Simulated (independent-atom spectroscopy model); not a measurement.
## X-ray reflectivity of La₂O₃ / B₄C / SiO₂

Simulated: specular X-ray reflectivity by Parratt recursion with Névot-Croce roughness and Henke factors; no beam divergence or background; θ is the grazing angle of incidence, not 2θ. Photon energy 8047.8 eV; layers from the top.

| layer | density (g/cm³) | thickness (nm) | roughness of its top (nm) |
| --- | --- | --- | --- |
| La₂O₃ | 6.3 | 1.73 | 0.58 |
| B₄C | 2.2 | 9.74 | 0.58 |
| SiO₂ | 2.2 | substrate | 0.97 |

| θ (°) | log₁₀ R |
| --- | --- |
| 0.1 | -0.04 |
| 0.15 | -0.06 |
| 0.2 | -0.11 |
| 0.25 | -1.03 |
| 0.3 | -1.33 |
| 0.35 | -1.51 |
| 0.4 | -1.67 |
| 0.45 | -1.83 |
| 0.5 | -1.99 |
| 0.55 | -2.12 |
| 0.6 | -2.24 |
| 0.65 | -2.33 |
| 0.7 | -2.42 |
| 0.75 | -2.51 |
| 0.8 | -2.61 |
| 0.85 | -2.72 |
| 0.9 | -2.82 |
| 0.95 | -2.92 |
| 1 | -3.02 |
| 1.05 | -3.11 |
| 1.1 | -3.20 |
| 1.15 | -3.29 |
| 1.2 | -3.39 |
| 1.25 | -3.50 |
| 1.3 | -3.61 |
| 1.35 | -3.71 |
| 1.4 | -3.82 |
| 1.45 | -3.93 |
| 1.5 | -4.04 |
| 1.55 | -4.15 |
| 1.6 | -4.27 |
| 1.65 | -4.39 |
| 1.7 | -4.52 |
| 1.75 | -4.65 |
| 1.8 | -4.78 |
| 1.85 | -4.91 |
| 1.9 | -5.05 |
| 1.95 | -5.20 |
| 2 | -5.35 |
| 2.05 | -5.51 |
| 2.1 | -5.67 |
| 2.15 | -5.84 |
| 2.2 | -6.02 |
| 2.25 | -6.21 |
| 2.3 | -6.40 |
| 2.35 | -6.60 |
| 2.4 | -6.82 |
| 2.45 | -7.03 |
| 2.5 | -7.24 |
| 2.55 | -7.43 |
| 2.6 | -7.58 |
| 2.65 | -7.67 |
| 2.7 | -7.72 |
| 2.75 | -7.74 |
| 2.8 | -7.75 |
| 2.85 | -7.76 |
| 2.9 | -7.77 |
| 2.95 | -7.79 |
| 3 | -7.83 |
| 3.05 | -7.87 |

The reflectivity stays below one half from 0.25° on. Away from its ends the grid shows no minima deeper than 0.02 in log₁₀ R, and log₁₀ R is -7.9 at 3.05°.
